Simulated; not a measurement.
One stationary structure of Hf. Computed with PBEsol (plane waves to 420 eV, PAW, scalar-relativistic).

```
CELL_PARAMETERS angstrom
      3.15908     0.00000     0.00000
     -1.57954     2.73584     0.00000
      0.00000     0.00000     4.99996
ATOMIC_POSITIONS crystal
  Hf 0.66667 0.33333 0.25000
  Hf 0.33333 0.66667 0.75000
```

Task: Determine the symmetry and give the standard cell with its independent sites.

Result: Space group P6₃/mmc (No. 194); a = 3.159 Å, b = 3.159 Å, c = 5.000 Å, α = 90.00°, β = 90.00°, γ = 120.00°

```
atom  site  symmetry       x       y       z
----  ----  --------  ------  ------  ------
Hf      2d      -6m2  0.6667  0.3333  0.2500
```

This is the hcp (Mg type).

Task: Give the shortest distances between elements (the closest pairs, up to four, under 3.6 Å).

Result: Hf–Hf 3.09 Å.

```json
{
  "volume_per_atom": "21.61 Å³",
  "band_gap": "zero (metallic)",
  "Density of states at the Fermi level": "about 0.70 states/eV/atom (0.05 eV Fermi–Dirac broadening, 17×17×9 k-mesh)"
}
```

No spin polarisation in the result.

The run could not lose the symmetry of its start.

It was reached from a disturbed copy of a Im-3m (No. 229) cell (bcc (W type)), against which it lies -0.17 eV/atom.
